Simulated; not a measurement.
An input:

Input:
```yaml
crystal:
  lattice:
    - [5.18567801, 0.0, 0.0]
    - [0.0, 5.18567801, 0.0]
    - [0.0, 0.0, 5.18567801]
  atoms:
    - { symbol: Sr, position: [0.0, 0.5, 0.5] }
    - { symbol: Sr, position: [0.5, 0.0, 0.5] }
    - { symbol: Sr, position: [0.5, 0.5, 0.0] }
    - { symbol: Sb, position: [0.0, 0.0, 0.0] }
    - { symbol: N, position: [0.5, 0.5, 0.5] }
kpoints:
  mp_grid: { grid: [6, 6, 6] }
hamiltonian:
  xc: r2scan
  pseudopotentials: { kind: paw }
scf:
  occupations: { method: gaussian, width: 0.01 }
relax:
  f_tol: 0.01
  max_steps: 60
  cell: { stress_tol: 0.008 }
output: { eigenvalues: true }
```

Q: How many symmetry operations and irreducible k-points will the run report?

A: 48 operations, 20 of 216 k-points.

Q: With a cutoff of 500 eV, how many plane waves at Γ?

A: 3575.

It took roughly 18 core-seconds on shared server cores.

Space group Pm-3m (anti-perovskite). The first step of the workflow began from a Materials Project structure, measured or hypothetical; the Crystallography Open Database copy checked does not list it. Whether it is the stable phase at ambient conditions was not checked. The cell was relaxed with r²SCAN under the symmetry of its start; whether a distortion lowers the energy is not shown. Scalar-relativistic: spin–orbit coupling is off unless named, which matters more the heavier the elements.

Potentials: the later of the program's two PAW sets.

The program is a plane-wave DFT code.
